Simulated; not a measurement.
Fe3Ge2:
```xyz
5
Lattice="3.9403 0.0000 0.0000 -1.9702 3.4124 0.0000 0.0000 0.0000 4.8309" Properties=species:S:1:pos:R:3 pbc="T T T"
Fe     0.0000     0.0000     3.6043
Fe     0.0000     0.0000     1.2266
Fe     1.9702     1.1375     0.0000
Ge     1.9702     1.1375     2.4154
Ge     0.0000     2.2750     0.0000
```
The run started spin-polarised and ended ferromagnetic.

Relaxed with PBEsol. Special points in fractions of this cell's reciprocal vectors: Γ (0.000, 0.000, 0.000); M (0.500, 0.000, 0.000); K (0.333, 0.333, 0.000); A (0.000, 0.000, 0.500); L (0.500, 0.000, 0.500); H (0.333, 0.333, 0.500).

Problem. List the band energies nearest the Fermi level at these points for the unnamed program at the PBEsol level (PAW).

Solution. In eV from the Fermi level; about four levels below and three above (degenerate sets whole), none deeper than 8.9 eV; points with the same levels are listed once.

| k | below | above |
|---|---|---|
| Γ ↑ | -1.42 -1.42 -0.84 -0.64 -0.64 | 0.92 2.21 2.21 |
| M ↑ | -1.17 -1.17 -0.87 -0.07 | 0.99 2.73 4.48 |
| K ↑ | -1.03 -0.91 -0.40 -0.28 | 1.74 1.77 1.94 |
| A ↑ | -1.19 -1.19 -0.99 -0.99 | 0.97 2.53 3.42 3.42 |
| L ↑ | -1.61 -1.30 -0.86 -0.45 | 0.80 2.04 2.46 |
| H ↑ | -1.50 -0.77 -0.59 -0.57 | 0.50 5.50 6.59 |
| Γ ↓ | -1.90 -1.90 -0.92 -0.92 | 0.49 0.72 0.72 |
| M ↓ | -1.43 -1.40 -0.30 -0.04 | 0.28 0.32 0.52 |
| K ↓ | -0.67 -0.61 -0.49 -0.09 | 0.39 0.97 1.05 |
| A ↓ | -1.31 -1.31 -0.84 -0.84 -0.25 | 0.69 0.69 0.79 0.79 |
| L ↓ | -1.07 -0.91 -0.43 -0.42 | 0.09 0.21 0.77 |
| H ↓ | -0.96 -0.45 -0.37 -0.03 | 0.63 0.63 0.81 |

Space group P-6m2. The workflow started from a Materials Project entry (that database holds measured and hypothetical structures alike); the Crystallography Open Database copy checked does not list it. Its standing as an ambient phase is unchecked. The PBEsol relaxation kept the symmetry of its start; whether a distortion lowers the energy is not shown. Spin order of the final state: ferromagnetic, the only order run, not a proven ground state. Scalar-relativistic: spin–orbit coupling is off unless named, which matters more the heavier the elements.

Potentials: the later of the program's two PAW sets.
